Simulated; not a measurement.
**CdTeSe₃ and its competing phases**

Computed with DFT PBE, scalar-relativistic, plane waves, PAW. Settings: cutoff 420 eV, Γ-centred meshes spaced at most about 0.3 Å⁻¹, and about 0.25 Å⁻¹ or finer for metals (2π included), Gaussian smearing. No spin polarisation.

The zero of energy is the elements' standard structures at the same level; no fitted shifts are applied.

These are static total energies at zero pressure. No dispersion correction is applied, so the spacing and binding between layers, chains or molecules are poorly described (CdTeSe3 P4mm, TeSe2 C2). These runs have no spin–orbit coupling, which can matter for Te. The reference forms of Se and Te are held partly by dispersion forces, which this level lacks.

The competitors are the elements and 9 reference phases of this chemical system (from databases or known types, among them Cd2TeSe, Cd4Te3Se, Cd4TeSe3, CdSe, CdSe2, CdTe, Te3Se, TeSe), relaxed at the same level; other known phases may be missing.

The candidate was reached from: PrBPt3 type (P4mm).

```
Cd Te Se
1.0
     5.45633    0.00000    0.00000
     0.00000    5.45633    0.00000
     0.00000    0.00000    6.18965
Cd Te Se
1 1 3
Direct
  0.00000 0.00000 0.36333
  0.50000 0.50000 0.57982
  0.00000 0.50000 0.43068
  0.50000 0.50000 0.96809
  0.50000 0.00000 0.43068
```

Task: Into what would it decompose?

Result: Its formation energy is 0.020 eV/atom. The lowest competing mixture at this composition is this:

| phase | space group | source | share of atoms | ΔE_f (eV/atom) |
| --- | --- | --- | --- | --- |
| CdSe | F-43m (No. 216) | Materials Project | 0.4000 | -0.633 |
| TeSe2 | C2 (No. 5) | Materials Project | 0.6000 | -0.010 |

The mixture lies at -0.259 eV/atom, and the candidate lies 0.28 eV/atom above it. The candidate matches no cell in the subsets of the Crystallography Open Database and the Materials Project at hand. The margin is far too high for a likely synthesis.
